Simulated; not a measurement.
SiO₂:
```cif
data_O4Si2
_chemical_formula_sum 'Si2 O4'
_space_group_name_H-M_alt 'P 1'
_space_group_IT_number 1
_cell_length_a 5.23349
_cell_length_b 5.23349
_cell_length_c 5.23349
_cell_angle_alpha 60.000
_cell_angle_beta 60.000
_cell_angle_gamma 60.000
loop_
_space_group_symop_operation_xyz
  'x, y, z'
loop_
_atom_site_label
_atom_site_type_symbol
_atom_site_fract_x
_atom_site_fract_y
_atom_site_fract_z
_atom_site_occupancy
Si1 Si 0.75000 0.75000 0.75000 1
Si2 Si 0.50000 0.50000 0.50000 1
O1 O 0.62500 0.62500 0.12500 1
O2 O 0.62500 0.12500 0.62500 1
O3 O 0.62500 0.62500 0.62500 1
O4 O 0.12500 0.62500 0.62500 1
```

Relaxed with r²SCAN.

Q: Tabulate the valence density and the electron localisation function along the shortest Si–O contact (1.60 Å), DFT-r²SCAN with PAW potentials.

A: 

```csv
distance from Si (Å),density (e/Å³),ELF
0.16,0.06,0.24
0.24,0.10,0.12
0.32,0.16,0.11
0.40,0.26,0.17
0.48,0.39,0.33
0.56,0.56,0.53
0.64,0.75,0.70
0.72,0.99,0.79
0.80,1.27,0.83
0.88,1.62,0.85
0.96,2.10,0.85
1.04,2.77,0.83
1.12,3.63,0.79
1.20,4.59,0.71
1.28,5.54,0.60
1.36,6.40,0.45
1.44,7.09,0.30
```

The density is the valence pseudo-density with augmentation charge, so density and ELF within about 1 Å of a nucleus are not all-electron values.

Space group Fd-3m. This is a known high-temperature phase of the composition, computed here at zero pressure and temperature. Symmetry was held in the r²SCAN relaxation. At this level the phase is dynamically unstable (imaginary phonons).

Potentials: the later of the program's two PAW sets.
